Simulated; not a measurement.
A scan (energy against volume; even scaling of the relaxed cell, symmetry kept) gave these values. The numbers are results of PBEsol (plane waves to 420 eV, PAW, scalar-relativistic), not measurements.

The bulk modulus at fixed cell shape B₀ (third-order Birch-Murnaghan fit) is 38.1 GPa and the pressure derivative B₀′ (fit) comes out as 3.9. The equilibrium volume of the fit is 16.97 Å³/atom.

Task: Of these crystals, all scanned alike, which one is it?
A. CsNb(PO₄)₂ (space group C2/m)
B. hypothetical SiGe (wurtzite)
C. MoSi₂ (MoSi2 type, space group I4/mmm)

Result: A, CsNb(PO₄)₂ (space group C2/m). The others have, for the bulk modulus at fixed cell shape: MoSi2 220 GPa, SiGe 80.9 GPa

All were relaxed with their symmetry unable to fall. CsNb(PO4)2 is run without spin polarisation. MoSi2 is run without spin polarisation. SiGe was placed on the wurtzite prototype; in this space group it isn't among the measured cells at hand, so it is a hypothetical phase, unless it forms under other conditions. With the shape held, the modulus is that of even scaling; a crystal free to change shape is softer.

(A scan under strain: stresses follow from slopes of the energy per volume, elastic moduli from its curvatures.)
